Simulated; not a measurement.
Monolayer Cu (flat honeycomb-type, P6/mmm in the vacuum cell, 2 atoms) under equal strain ε along x and y, atoms relaxed, plane-wave PAW r²SCAN+D4. Strained cells keep size and symmetry, so buckling is not allowed; words on stability below refer to the unstrained layer.

```
ε (%)  tension xx (N/m)
-----  ----------------
-4                -3.28
-2                    ?
0                  0.00
2                  1.08
4                  1.91
```

Problem. Fit the shown tensions and predict the withheld one.

Solution. A parabola gives σ = -0.02 + 64.7ε + (-418)ε² N/m, whose slope estimates C11 + C12. At ε = -0.02 that is -1.48 N/m. The run itself gave -1.42 N/m.

The layer was typed in or built on a layer type; whether it exists free-standing was not checked. It is flat by the symmetry kept. Symmetry was held in the r²SCAN+D4 relaxation. At this level the flat layer is dynamically unstable (imaginary phonons). The run is not spin-polarised. The pairwise dispersion correction was not fitted to metals.

Potentials: the later of the program's two PAW sets.
